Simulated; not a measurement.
Cl (molecular I2 type, Cmce) under volume change, PBE in a plane-wave PAW code, shape and atoms relaxed at each volume. The stress tolerance of 0.05 GPa is large for so soft a crystal: the cell's shape, and with it the gap's last digits, can scatter from volume to volume.

| V (Å³/atom) | E − E(relaxed) (meV/atom) | P (GPa) | gap on the k-mesh (eV) |
|---|---|---|---|
| 32.512 | 1.6 | 0.18 | 2.25 |
| 33.584 | ? | ? | ? |
| 34.656 | 0.1 | 0.05 | 2.28 |
| 35.728 | 0.0 | 0.00 | 2.30 |
| 36.800 | 0.1 | -0.03 | 2.32 |
| 37.872 | 0.4 | -0.06 | 2.33 |
| 38.943 | ? | ? | ? |

Task: Complete the blanks.

Result: 
- 33.584, E − E(relaxed) (meV/atom): 0.6
- 33.584, P (GPa): 0.10
- 33.584, gap on the k-mesh (eV): 2.25
- 38.943, E − E(relaxed) (meV/atom): 0.7
- 38.943, P (GPa): -0.07
- 38.943, gap on the k-mesh (eV): 2.32

Task: What does a third-order Birch–Murnaghan fit give for V₀, B₀ and B′?

Result: V₀ = 35.70 Å³/atom, B₀ = 1.3 GPa, B′ = 9.2.

The PBE relaxation kept the symmetry of its start. The substance is a gas or liquid at ambient conditions; this is its low-temperature solid. The volume lies over 15 % above that of the usual cell of this phase, as is common for PBE without dispersion in molecular crystals. A crystal of weakly bound molecules computed without a dispersion correction: the cell and the soft elastic constants depend strongly on that.

Potentials: the later of the program's two PAW sets.
